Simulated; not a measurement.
One crystal and one scan (frozen-phonon scan) at two levels, PBE (plane waves to 420 eV, PAW, scalar-relativistic) and PBEsol (plane waves to 420 eV, PAW, scalar-relativistic), each from its own relaxed cell, both on a 9×17×17 k mesh.

The crystal is hypothetical Ag (simple cubic); the longitudinal phonon pattern at X = (0.5, 0.0, 0.0) is frozen into a 2-atom cell, Q being the largest atomic displacement.

Ag was placed on the given prototype; in this space group it isn't among the measured cells at hand, so it is a hypothetical phase, unless it forms under other conditions; the measured ambient cells at hand have space group No. 225. Ag was relaxed with its symmetry unable to fall, and is dynamically unstable at both levels: the transverse modes at X and one mode at M are imaginary. With partly filled bands, energies and forces of such displacements shift with the k mesh and the smearing. Both scans cover Q from -0.100 to 0.100 Å.

```tsv
quantity	run 1	run 2
Lattice constant a (Å)	2.750	2.685
Energy at Q = 0.100 Å (meV/cell)	116	147
Harmonic wavenumber from the curvature (finite differences) (cm⁻¹ (negative: imaginary))	164	186
```

### Question
Which run is which level?

### Answer
Run 1 is PBE, run 2 is PBEsol. PBE gives the higher value for: lattice constant a. PBE gives the lower value for: energy at Q = 0.100 Å; harmonic wavenumber from the curvature. Both give the same space group of the distorted cell: P4/mmm (No. 123), lowered from Pm-3m. Neither level is exact: the differences show how much the result hangs on the functional.

(For displaced atoms, the force is minus the slope of the energy, and its curvature is a force constant, which sets phonon frequencies.)
